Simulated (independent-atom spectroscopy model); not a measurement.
Calculated with the Sherman equation for a thick sample under monochromatic light: primary fluorescence only, ideal detector. Only a fixed set of main lines is modelled (Kα, Kβ; from Sc Lℓ, Lη, Lα, Lβ1-4,6,15, Lγ1-3; from Gd Mα and Mβ, which are rough), and Siegbahn partners within 80 eV are merged at their weighted mean. Lines under 1 keV or 0.3 % are left out. Conditions: 8.048 keV photons, incidence 45°, take-off 45° from the surface.

Question: Every element of the compound shows at least one peak. Which elements are present, and in what ratio?

```csv
energy (keV),relative intensity
2.293,5.0
2.307,15.1
2.395,2.1
2.464,1.1
2.467,0.74
3.795,3.1
4.142,1.4
4.285,100.0
4.620,62.0
4.690,21.8
4.781,1.0
4.935,19.2
5.281,8.4
5.549,3.9
```

Answer: Cs₂MoS₄. Assignments: 2.293 Mo Lα1,2, 2.307 S Kα1,2, 2.395 Mo Lβ1, 2.464 S Kβ1,3, 2.467 Mo Lβ3,4, 3.795 Cs Lℓ, 4.142 Cs Lη, 4.285 Cs Lα1,2, 4.620 Cs Lβ1, 4.690 Cs Lβ3,4, 4.781 Cs Lβ6, 4.935 Cs Lβ2,15, 5.281 Cs Lγ1, 5.549 Cs Lγ2,3. In a thick sample the intensity ratios also depend on absorption in the matrix, so the composition follows only by matching a full calculation.
